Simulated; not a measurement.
A short materials screen. Surface loss at microwave frequencies, Drude damping in the near infrared and electronic heat conduction all follow from the resistivity and the plasma energy of a metal.

The reference row is bcc W. Frequency 30 GHz, photon energy 1.2 eV, T = 300 K, Lorenz number 2.44×10⁻⁸ WΩ/K². All rows are cubic metals, run without spin polarisation.

Methods, by column: resistivity, plasma energy, N(E_F): PBEsol, Boltzmann equation with harmonic phonons, 300 K, mean over directions.

Not checked to be the ambient phase: LiZn (Fd-3m, cF16); Pt3Zn (Cu3Au type); NbZn3 (Cu3Au type); ZrZn (CsCl type); TiZn3 (Cu3Au type). Spin–orbit coupling is left out unless named.

| crystal | ρ (μΩ·cm) | ħω_p (eV) | N(E_F) (states/eV/atom) |
|---|---|---|---|
| LiZn (Fd-3m, cF16) | 7.2 | 7.9 | 0.30 |
| Pt3Zn (Cu3Au type) | 14 | 6.4 | 0.95 |
| NbZn3 (Cu3Au type) | 11 | 4.6 | 0.34 |
| ZrZn (CsCl type) | 28 | 2.1 | 0.17 |
| TiZn3 (Cu3Au type) | 22 | 4.6 | 0.86 |
| bcc W, reference | 5.1 | 7.9 | 0.44 |

Working rules: R_s = √(πfμ₀ρ) = 6.283 mΩ × √(f ρ); ħγ = ħε₀ω_p²ρ = 0.1345 meV × (ħω_p)² ρ; quality = ω/γ; κ_e = L₀T/ρ = 732/ρ.

**Question.** Compute surface resistance, damping ħγ, Drude quality and electronic κ for ZrZn (CsCl type), showing the steps.

**Answer.** 
R_s = 6.283 × √(30 × 28) = 180 mΩ; ħγ = 0.1345 × 2.1² × 28 = 16.6 meV; Drude quality: 1200/16.6 = 72; κ_e = 732/28 = 26 W/(m·K).

**Question.** Rank all rows by Drude quality, highest first.

**Answer.** The same steps for every row:

| crystal | surface resistance (mΩ) | damping ħγ (meV) | Drude quality | electronic κ (W/(m·K)) |
|---|---|---|---|---|
| LiZn (Fd-3m, cF16) | 92 | 60.4 | 20 | 100 |
| Pt3Zn (Cu3Au type) | 130 | 77.1 | 16 | 52 |
| NbZn3 (Cu3Au type) | 110 | 31.3 | 38 | 67 |
| ZrZn (CsCl type) | 180 | 16.6 | 72 | 26 |
| TiZn3 (Cu3Au type) | 160 | 62.6 | 19 | 33 |
| bcc W, reference | 78 | 42.8 | 28 | 140 |

In order of Drude quality, highest first: ZrZn (CsCl type) (72 ± 14), NbZn3 (Cu3Au type) (38 ± 7.2), bcc W (28 ± 5.3), LiZn (Fd-3m, cF16) (20 ± 3.7) ≈ TiZn3 (Cu3Au type) (19 ± 3.6) ≈ Pt3Zn (Cu3Au type) (16 ± 3.0). The ± follows from allowances picked for this note (resistivity 12 %, plasma energy 4 %, 12 % for the model), carried to first order and added in quadrature; ≈ joins neighbours closer than their two ± added in quadrature. 2 of the 5 others clearly beat the reference on this figure.

**Question.** How does resistivity vary with N(E_F) across these crystals?

**Answer.** The usual expectation is that resistivity rises with N(E_F) (a high density of slow d states gives more final states to scatter into without carrying much current). These rows show no such trend (rank correlation −0.09 over 6 rows); without ZrZn (CsCl type) it is 0.60.

Only phonon scattering is included, so films lose more. Interband absorption, often the larger optical loss, is outside the Drude quality. Resistivities move by up to 12 % from half the mesh. The rows are a sample of cubic metals; oxides, V to Ni (no spin in these runs) and Tl, Pb, Bi were not drawn. Limits of the draw: cubic metals without O, V to Ni, Tl, Pb or Bi. As a rule kept out of such tables: 4f compounds, open-shell compounds run without a Hubbard term, cells found unstable in the tests at hand, cells close to a higher symmetry, and runs set to a pressure or over 12 % in volume from the crystal's fullest run.
